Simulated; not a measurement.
## VF3 and its competing phases

Method: DFT PBE, scalar-relativistic, plane waves, PAW. All cells share a 420 eV cutoff and Γ-centred k meshes spaced at most about 0.3 Å⁻¹ (about 0.25 or finer for metals, 2π included). Spin is collinear.

Formation energies are uncorrected and refer to the elements' standard structures at the same level (F₂ as a molecule).

These are static total energies at zero pressure. In such compounds of V a zero gap at this level may well be an artefact, since no Hubbard U is applied. The magnetic state reached may not be the lowest.

The competitors are the elements and 5 reference phases of this chemical system (from databases or known types: V2F7, VF2, VF3, VF4, VF5), relaxed at the same level; other known phases may be missing.

The candidate was reached from: VO3 type, changed on relaxing. Only a and b repeat, and vacuum parts the sheet from its images along c.

```
CELL_PARAMETERS angstrom
3.76569 0.00791 0.00000
-0.00830 3.76569 0.00000
0.00000 0.00000 28.49966
ATOMIC_POSITIONS crystal
V 0.00000 0.00000 0.27668
F 0.50000 0.00000 0.25685
F 0.00000 0.50000 0.25685
F 0.00000 0.00000 0.33798
```

Question: Is it stable, and against what?

Answer: Not the lowest form: another structure of the same formula lies lower. Its formation energy is -2.639 eV/atom. The lowest competing phase at this composition is this:

```json
{"phase": "VF3", "space group": "R-3c (No. 167)", "source": "COD", "share of atoms": "1.0000", "ΔE_f (eV/atom)": "-2.877"}
```

The candidate lies 0.24 eV/atom above this phase. The rivals are bulk phases, so the margin includes the cost of making a free sheet. It carries parallel moments up to 1.4 μB.
